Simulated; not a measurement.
Molecular dynamics on a 2×2×1 supercell (16 atoms) of ZnGeSb2 (ordering on zincblende), relaxed with r2SCAN. Forces come from r2SCAN in a PAW code: Langevin thermostat and barostat (NPT), 100 K, steps of 1 fs. Spin polarisation is off, nuclei are classical, and the run is far too short for thermal averages. The structure comes from a prototype and may be hypothetical.

```yaml
crystal:
  lattice:
    - [8.6587907589, 0.0, 0.0]
    - [0.0, 8.6587907589, 0.0]
    - [0.0, 0.0, 6.077491413]
  atoms:
    - { symbol: Zn, position: [0.0, 0.0, 0.0] }
    - { symbol: Sb, position: [0.0, 0.25, 0.2389723063] }
    - { symbol: Ge, position: [0.25, 0.25, 0.5] }
    - { symbol: Sb, position: [0.25, 0.0, 0.7610276937] }
    - { symbol: Zn, position: [0.0, 0.5, 0.0] }
    - { symbol: Sb, position: [0.0, 0.75, 0.2389723063] }
    - { symbol: Ge, position: [0.25, 0.75, 0.5] }
    - { symbol: Sb, position: [0.25, 0.5, 0.7610276937] }
    - { symbol: Zn, position: [0.5, 0.0, 0.0] }
    - { symbol: Sb, position: [0.5, 0.25, 0.2389723063] }
    - { symbol: Ge, position: [0.75, 0.25, 0.5] }
    - { symbol: Sb, position: [0.75, 0.0, 0.7610276937] }
    - { symbol: Zn, position: [0.5, 0.5, 0.0] }
    - { symbol: Sb, position: [0.5, 0.75, 0.2389723063] }
    - { symbol: Ge, position: [0.75, 0.75, 0.5] }
    - { symbol: Sb, position: [0.75, 0.5, 0.7610276937] }
kpoints:
  mp_grid: { grid: [2, 2, 2] }
hamiltonian:
  xc: r2scan
scf:
  occupations: { method: fermi_dirac, width: 0.02 }
md:
  ensemble: npt_langevin
  temperature: 100
  timestep: 1.0
  n_steps: 40
  initial_velocities: maxwell_boltzmann
  seed: 8457
```

Command: `dft run input.yaml --threads 4 --pin off --max-ram 3686MiB --backend cpu --events-out ev --progress --plain --runs-dir out`. It ended after 7.6 min on 4 threads of Arm Neoverse V1, on a shared host, load about 1.2 per core; peak host memory 2.9 GiB.

| step | t (fs) | T (K) | free energy F from step 0 (meV/atom) | kinetic energy (meV/atom) | pressure (GPa) | volume (Å³/atom) | largest force (eV/Å) |
| --- | --- | --- | --- | --- | --- | --- | --- |
| 0 | 0 | 94 | 0.0 | 12.1 | 0.50 | 28.48 | 0.04 |
| 1 | 1 | 101 | 0.0 | 13.1 | 0.51 | 28.48 | 0.07 |
| 2 | 2 | 108 | 0.1 | 13.9 | 0.51 | 28.48 | 0.09 |
| 3 | 3 | 110 | 0.1 | 14.2 | 0.49 | 28.49 | 0.12 |
| 4 | 4 | 113 | 0.2 | 14.6 | 0.48 | 28.50 | 0.15 |
| 5 | 5 | 112 | 0.3 | 14.5 | 0.45 | 28.51 | 0.18 |
| 6 | 6 | 116 | 0.4 | 14.9 | 0.42 | 28.53 | 0.21 |
| 7 | 7 | 120 | 0.5 | 15.5 | 0.39 | 28.55 | 0.24 |
| 8 | 8 | 128 | 0.7 | 16.6 | 0.35 | 28.57 | 0.26 |
| 9 | 9 | 130 | 0.9 | 16.8 | 0.31 | 28.60 | 0.29 |
| 10 | 10 | 125 | 1.1 | 16.1 | 0.26 | 28.62 | 0.32 |
| 11 | 11 | 128 | 1.4 | 16.6 | 0.21 | 28.65 | 0.34 |
| 12 | 12 | 118 | 1.7 | 15.3 | 0.15 | 28.68 | 0.37 |
| 13 | 13 | 118 | 2.0 | 15.3 | 0.09 | 28.72 | 0.40 |
| 14 | 14 | 108 | 2.3 | 13.9 | 0.02 | 28.76 | 0.42 |
| 15 | 15 | 96 | 2.7 | 12.4 | -0.06 | 28.80 | 0.44 |
| 16 | 16 | 104 | 3.1 | 13.5 | -0.14 | 28.85 | 0.46 |
| 17 | 17 | 106 | 3.5 | 13.7 | -0.21 | 28.90 | 0.48 |
| 18 | 18 | 108 | 4.0 | 14.0 | -0.28 | 28.94 | 0.51 |
| 19 | 19 | 107 | 4.5 | 13.9 | -0.35 | 28.98 | 0.53 |
| 20 | 20 | 104 | 5.0 | 13.5 | -0.40 | 29.01 | 0.55 |
| 21 | 21 | 105 | 5.4 | 13.5 | -0.43 | 29.03 | 0.57 |

The temperature goes from 94 K to 105 K in 21 fs. The job's limit cut the run after 21 of 40 steps.

Positions (Å) and forces (eV/Å) at step 21:
```
cell (Å): 8.714 0.000 0.000; 0.000 8.714 0.000; 0.000 0.000 6.116
Zn  -0.001   0.028   0.003     0.000  -0.160   0.163
Sb   0.010   2.201   1.473    -0.255  -0.128   0.121
Ge   2.172   2.221   3.038     0.128  -0.416   0.189
Sb   2.176  -0.016   4.695     0.026   0.319  -0.340
Zn   0.041   4.345  -0.001    -0.216   0.152  -0.006
Sb  -0.005   6.523   1.488     0.016   0.129  -0.086
Ge   2.178   6.556   3.078     0.045  -0.085  -0.158
Sb   2.173   4.355   4.640     0.264   0.141   0.016
Zn   4.351  -0.038   0.006     0.164   0.302  -0.180
Sb   4.350   2.159   1.439     0.019   0.184   0.073
Ge   6.505   2.200   3.076     0.132  -0.225  -0.165
Sb   6.559  -0.010   4.665    -0.237  -0.039  -0.169
Zn   4.361   4.396   0.028    -0.074  -0.272  -0.099
Sb   4.369   6.558   1.431    -0.138  -0.212   0.513
Ge   6.517   6.486   3.072     0.091   0.394  -0.093
Sb   6.534   4.355   4.653     0.035  -0.085   0.220
```
